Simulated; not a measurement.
Unnamed-code input:

Unnamed-code input:
```yaml
crystal:
  lattice:
    - [2.4256012615, 1.4006636053, 0.0]
    - [-2.4256012615, 1.4006636053, 0.0]
    - [-0.0014485453, 0.0, 4.341518118]
  atoms:
    - { symbol: Zn, position: [0.3333113577, 0.6666886423, 0.250000011] }
    - { symbol: Ag, position: [0.6666786423, 0.3333213577, 0.749999989] }
kpoints:
  mp_grid: { grid: [17, 17, 10] }
basis: { xc_grid: 2 }
hamiltonian:
  xc: lda
  pseudopotentials: { kind: paw }
scf:
  occupations: { method: gaussian, width: 0.1 }
relax:
  f_tol: 0.002
  max_steps: 60
  cell: { stress_tol: 0.015 }
output: { eigenvalues: true }
```

Output (shortened):

```
Relaxation: its limit of steps is 60 (relax.max_steps)
Pseudopotentials: kind: paw
Pseudopotential: Zn, paw, valence charge 12
Pseudopotential: Ag, paw, valence charge 19
Functional definition: SPW92
Crystal: 2 atoms, lattice volume = 29.500 Å³
Basis set: ecut = 420 eV, 591 PW (Γ), exchange–correlation on 40×40×60 points (8 copies of the dense FFT grid, shifted against one another)
Bands: 20, of which v1, the nominal top of the filled ones, is band 16 counted from 1 (15 counted from 0)
Symmetry: 2 space group operations
Space group: Cm (ITA 8), of the structure as read, at distance tolerance 3.1e-5 Å
k-points: 774 of 2890 (time reversal used)
PAW frozen core: Zn, regenerated for the run's functional, and the local potential with it
PAW frozen core: Ag, regenerated for the run's functional, and the local potential with it
Initial wavefunctions: pseudopotential atomic-orbital guess
Eigensolver: davidson
Functional: x = slater, c = lda
all-band conjugate gradients solve this SCF's bands
SCF 1 converged in 6 iterations: F = -10704.525772 eV  dr2 = 4.24e-8
relax step   1: F+E_penalty+E_count = -10704.52577208 eV  Δ(F+E_penalty+E_count) = +0.000e0 eV  max|allowed force component| = 4.456e-5 eV/Å  Δτ_max = 0.0000 Å  P = -0.032 GPa  Ω = 29.500 Å³  (6 SCF iters, dr2 threshold 1.00e-7 eV, accepted)
density extrapolation: transplant  |δρ|_rms = 4.023e-2 e/Å³  SAD shift = 1.122e-2 e/Å³
Crystal: 2 atoms, lattice volume = 29.521 Å³
Initial density: handed on by an earlier stage of this run
Initial wavefunctions: those handed on with the density
SCF 2 converged in 4 iterations: F = -10704.526628 eV  dr2 = 2.37e-8
relax step   2: F+E_penalty+E_count = -10704.52662769 eV  Δ(F+E_penalty+E_count) = -8.556e-4 eV  max|allowed force component| = 2.246e-5 eV/Å  Δτ_max = 0.0000 Å  P = -0.073 GPa  Ω = 29.521 Å³  energy of the carried Pulay correction = -1.308e-5 eV  (4 SCF …
density extrapolation: transplant  |δρ|_rms = 4.023e-2 e/Å³  SAD shift = 1.962e-2 e/Å³
Crystal: 2 atoms, lattice volume = 29.455 Å³
Basis set: ecut = 420 eV, 579 PW (Γ), exchange–correlation on 40×40×60 points (8 copies of the dense FFT grid, shifted against one another)
SCF 3 converged in 5 iterations: F = -10704.527182 eV  dr2 = 2.81e-8
relax step   3: F+E_penalty+E_count = -10704.52718164 eV  Δ(F+E_penalty+E_count) = -5.539e-4 eV  max|allowed force component| = 2.943e-6 eV/Å  Δτ_max = 0.0001 Å  P = +0.330 GPa  Ω = 29.455 Å³  energy of the carried Pulay correction = -7.420e-6 eV  (5 SCF …
density extrapolation: transplant  |δρ|_rms = 4.037e-2 e/Å³  SAD shift = 1.317e-2 e/Å³
Crystal: 2 atoms, lattice volume = 29.642 Å³
SCF 4 converged in 5 iterations: F = -10704.527042 eV  dr2 = 1.12e-8
relax step   4: F+E_penalty+E_count = -10704.52704162 eV  Δ(F+E_penalty+E_count) = +1.400e-4 eV  max|allowed force component| = 1.007e-5 eV/Å  Δτ_max = 0.0000 Å  P = -0.424 GPa  Ω = 29.642 Å³  energy of the carried Pulay correction = -6.294e-5 eV  (5 SCF …
density extrapolation: transplant  |δρ|_rms = 4.008e-2 e/Å³  SAD shift = 8.864e-3 e/Å³
Crystal: 2 atoms, lattice volume = 29.528 Å³
SCF 5 converged in 8 iterations: F = -10704.527241 eV  dr2 = 3.72e-14
relax step   5: F+E_penalty+E_count = -10704.52724149 eV  Δ(F+E_penalty+E_count) = -5.985e-5 eV  max|allowed force component| = 7.672e-7 eV/Å  Δτ_max = 0.0000 Å  P = +0.020 GPa  Ω = 29.528 Å³  energy of the carried Pulay correction = -2.800e-5 eV  (8 SCF iters, accepted)
density extrapolation: transplant  |δρ|_rms = 4.025e-2 e/Å³  SAD shift = 8.259e-4 e/Å³
Crystal: 2 atoms, lattice volume = 29.534 Å³
SCF 6 converged in 5 iterations: F = -10704.527241 eV  dr2 = 3.71e-11
relax step   6: F+E_penalty+E_count = -10704.52724051 eV  Δ(F+E_penalty+E_count) = +9.833e-7 eV  max|allowed force component| = 8.131e-7 eV/Å  Δτ_max = 0.0000 Å  P = +0.000 GPa  Ω = 29.534 Å³  energy of the carried Pulay correction = -3.015e-5 eV  (5 SCF …
Crystal: 2 atoms, lattice volume = 29.534 Å³
Initial wavefunctions: pseudopotential atomic-orbital guess (no wavefunctions were taken with the density)
SCF 7 converged in 6 iterations: F = -10704.527272 eV  dr2 = 2.39e-13
relax step   7: F+E_penalty+E_count = -10704.52727231 eV  Δ(F+E_penalty+E_count) = -3.181e-5 eV  max|allowed force component| = 9.243e-7 eV/Å  Δτ_max = 0.0000 Å  P = +0.003 GPa  Ω = 29.534 Å³  stress off target by 4.07e-3 GPa  SCF on the basis re-selected at …
SCF converged after 6 iterations
Free energy (F): -10704.527272 eV
Harris-Foulkes:  -10704.527272 eV  (|F-HF|=1.82e-12)
Internal energy: -10704.524124 eV  (E = F + TS)
E sigma→0 (E₀):  -10704.525698 eV
Entropy (-TS):   -0.003149 eV (-1.574 meV/atom)
Fermi energy:    15.756231 eV
--- Per-component energies (eV) ---
  E_band       = -169.936985
  E_kinetic    = 660.592209
  E_local      = -3692.457812  (includes V_loc(G=0)·N_el)
  E_nonlocal   = 699.366442
  E_hartree    = 1629.346869
  E_xc         = -321.181355
  E_vxc        = -290.651287  (∫ρ·V_xc dr)
  E_paw        = -5523.091526  (= ΣΔE_a)
  E_vpaw       = -805.480105  (= ΣTr[D̂ρ^β])
  E_aug_tail   = -0.000170  (compensation charges beyond the density's cutoff)
  E_ewald      = -4159.380730
  E_core_change = 2.281949  (= ΣΔE_core)
  E_smearing   = -0.003149  (= −TS)
  E_closure    = 0.000000  (closes the sum)
  Σ components = -10704.527272   (vs F -10704.527272, Δ=0.00e0)
--- Forces (eV/Å), atoms counted from 1 ---
  atom   1  Zn     0.00000078     0.00000000    -0.00000093
  atom   2  Ag    -0.00000078     0.00000000     0.00000092
  max |Σ_I F_I| component: 3.15e-9 eV/Å
--- Stress (GPa, compression-positive) ---
        0.004067       0.000000       0.000075
        0.000000       0.004041       0.000000
        0.000075       0.000000       0.001587
  P = ⅓ Tr σ = 0.0032 GPa (0.032 kbar)
  The stress holds the Pulay correction. Without it, at fixed plane waves, as pw.x and ABINIT print it: P = -0.0426 GPa
  The stress includes an estimate of the error left by incomplete SCF convergence (largest component 0.0000 GPa).
--- Band table (eV; the first three rows and the last of 774) ---
  k-point 0: bands = ["-76.7015", "-40.2933", "-40.1286", "-40.1286", "5.8603", "7.6724", "8.2997", "8.2997", "8.5678", "8.5678", "9.4722", "10.4916", "10.4916", "11.6196", "11.6196", "14.3289", "18.3665", "31.0306", "31.0306", "31.1080"]
  k-point 1: bands = ["-76.7015", "-40.2933", "-40.1286", "-40.1286", "5.9512", "7.6889", "8.2941", "8.2941", "8.5669", "8.5669", "9.4479", "10.5014", "10.5014", "11.6174", "11.6174", "13.7176", "19.1344", "31.0644", "31.0644", "31.1160"]
  k-point 2: bands = ["-76.7015", "-40.2935", "-40.1286", "-40.1286", "6.2168", "7.7367", "8.2811", "8.2811", "8.5626", "8.5626", "9.3716", "10.5282", "10.5282", "11.6107", "11.6107", "12.5530", "20.7775", "31.1383", "31.1383", "31.1429"]
  k-point 773: bands = ["-76.6854", "-40.2938", "-40.2729", "-40.1702", "7.6415", "7.8211", "8.1226", "8.3599", "8.8700", "9.2356", "9.7578", "10.4661", "11.4233", "12.4218", "13.1258", "15.6295", "20.4411", "21.6803", "24.5431", "25.0839"]
  band table: 20 of 20 bands, residual norms ≤ 1.0e-3 eV
--- Relaxed structure (6 steps of the walk, 5 accepted, 1 SCFs on fresh bases) ---
  F+E_penalty+E_count = -10704.52727231 eV   max|allowed force component| = 9.243e-7 eV/Å   (the final SCF, on the basis selected at the relaxed cell)
to start a new deck from the relaxed geometry:
  cell:  # Å, volume = 29.5337 Å³
    - [2.4423006110045162, 1.4100638913660613, 0.0004096560196749381]
    - [-2.4423006110045162, 1.4100638913660613, -0.0004096560196749458]
    - [-0.0007252857539343735, -1.1894806061549035e-17, 4.287948673853563]
  atoms:
    - { symbol: Zn, position: [0.33332820666191154, 0.6666717933380885, 0.2500000161870866] }
    - { symbol: Ag, position: [0.6666617933380884, 0.3333382066619115, 0.7499999838129134] }
```

Cost: around 3 core-minutes (rough) on shared cores.

Space group P-6m2 at a looser tolerance; the log's tight one reads the start, which is very slightly off hexagonal, as Cm. The first step of the workflow began from a Materials Project structure, measured or hypothetical; the Crystallography Open Database copy checked does not list it. COD files the formula under space group No. 221. With Zn and Ag taken as one species the cell has the higher symmetry P6_3/mmc, so it may be an ordered model of a mixed-site phase. Its standing as an ambient phase is unchecked. The LDA relaxation kept the symmetry of its start; its stability against distortions is not shown here. The run is not spin-polarised. Scalar-relativistic: spin–orbit coupling is off unless named, which matters more the heavier the elements.

Potentials: the later of the program's two PAW sets.

The unnamed code is a plane-wave DFT program.
